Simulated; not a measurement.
Al₂HgSe₄:
```yaml
crystal:
  lattice:
    - [-2.90604, 2.90604, 5.42170]
    - [2.90604, -2.90604, 5.42170]
    - [2.90604, 2.90604, -5.42170]
  atoms:
    - { symbol: Al, position: [0.25000, 0.75000, 0.50000] }
    - { symbol: Al, position: [0.50000, 0.50000, 0.00000] }
    - { symbol: Hg, position: [0.00000, 0.00000, 0.00000] }
    - { symbol: Se, position: [0.13255, 0.59233, 0.99882] }
    - { symbol: Se, position: [0.40767, 0.40649, 0.54021] }
    - { symbol: Se, position: [0.59351, 0.13373, 0.00118] }
    - { symbol: Se, position: [0.86627, 0.86745, 0.45979] }
```

This is the HSE06-relaxed structure.

Q: All from HSE06 in a plane-wave PAW code, unless another level is named. Predict the band gap.

A: 2.42 eV (direct).

Q: And the valence-band maximum?

A: at Γ.

Space group I-4. The first step of the workflow began from a Materials Project structure, measured or hypothetical; the Crystallography Open Database files this formula in space group No. 82, but the cells were not matched. Whether it is the stable phase at ambient conditions was not checked. The HSE06 relaxation kept the symmetry of its start; whether a distortion lowers the energy is not shown. The hybrid was solved on a coarse mesh, the path and, where they were found, the r²SCAN edge points; its band edges are the extreme levels among these. Scalar-relativistic: spin–orbit coupling is off unless named, which matters more the heavier the elements.

Potentials: the later of the program's two PAW sets.
